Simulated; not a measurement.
MgSe:
```cif
data_Mg2Se2
_chemical_formula_sum 'Mg2 Se2'
_space_group_name_H-M_alt 'P63mc'
_space_group_IT_number 186
_space_group_name_Hall 'P 6c -2c'
_cell_length_a 4.22023
_cell_length_b 4.22023
_cell_length_c 6.78239
_cell_angle_alpha 90.000
_cell_angle_beta 90.000
_cell_angle_gamma 120.000
loop_
_atom_site_label
_atom_site_type_symbol
_atom_site_symmetry_multiplicity
_atom_site_Wyckoff_symbol
_atom_site_fract_x
_atom_site_fract_y
_atom_site_fract_z
_atom_site_occupancy
Mg1 Mg 2 b 0.66667 0.33333 0.49758 1
Se1 Se 2 b 0.33333 0.66667 0.37742 1
```

Relaxed at zero pressure with PBEsol (plane waves, PAW).

### Question
The volume is lowered by 6 % and shape and atoms relax at that volume. What pressure results, and how do the axes share the change?

### Answer
3.3 GPa; a -1.9 %, b -1.9 %, c -2.4 %; the energy rises by 15 meV/atom.

### Question
The gap sampled on the k-mesh is 2.52 eV before. And after?

### Answer
2.76 eV.

### Question
Give the new structure.

### Answer

Space group P6₃mc (No. 186); a = b = 4.1418 Å, c = 6.6191 Å, α = β = 90.00°, γ = 120.00°

| atom | site | symmetry | x | y | z |
|---|---|---|---|---|---|
| Mg | 2b | 3m. | 0.6667 | 0.3333 | 0.4968 |
| Se | 2b | 3m. | 0.3333 | 0.6667 | 0.3782 |

The phase is kept; no other phase was compared at this pressure.

Space group P6_3mc (wurtzite). The first step of the workflow began from a Materials Project structure, measured or hypothetical; the Crystallography Open Database copy checked does not list it. COD files the formula under space group No. 225. Its standing as an ambient phase is unchecked. The cell was relaxed with PBEsol under the symmetry of its start; whether a distortion lowers the energy is not shown. Scalar-relativistic: spin–orbit coupling is off unless named, which matters more the heavier the elements.

Potentials: the earlier of the program's two PAW sets. The files were generated under PBE; for other functionals the program regenerates the frozen cores, and for LDA and PBEsol the local potential too.
